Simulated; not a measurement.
Starting cell, MoP (WC type, space group P-6m2):

```
MoP
1.0
    6.48160     0.00000     0.00000
   -1.62040     2.80662     0.00000
    0.00000     0.00000     3.19537
Mo P
2 2
Direct
  0.00000   0.00000   0.00000
  0.50000   0.00000   0.00000
  0.33333   0.33333   0.50000
  0.83333   0.33333   0.50000
```

The atoms are displaced by Q × the pattern below (from a DFPT mode at M = (0.5, 0.0, 0.0), largest move 1; Q in Å), at fixed cell. (q is in reciprocal vectors of the primitive cell; the cell shown is doubled to hold the pattern.)

```csv
atom,x,y,z
Mo1,0.035,0.020,0.000
Mo2,-0.035,-0.020,0.000
P3,-0.866,-0.500,0.000
P4,0.866,0.500,0.000
```

These are PBE (plane waves to 420 eV, PAW, scalar-relativistic) values and carry that method's errors. k mesh 8×16×15 (Γ-centred), Fermi-Dirac smearing 0.05 eV. Energies are smeared free energies. With partly filled bands, energies and forces of such displacements shift with the k mesh and the smearing. MoP is run without spin polarisation. MoP was relaxed with its symmetry unable to fall. The zero of ΔE is the undisplaced structure.

The scan covers Q from -0.180 to 0.180 Å in 13 points.

### Question
Which space group does the distorted structure have?

### Answer
Pmm2 (No. 25), lowered from P-6m2.

### Question
What is the energy change at Q = 0.180 Å?

### Answer
686 meV/cell.

### Question
What harmonic wavenumber does the curvature at Q = 0 give?

### Answer
430 cm⁻¹.

(A displaced cell: forces are minus the slopes of the energy, force constants its curvatures, and phonons follow from these.)
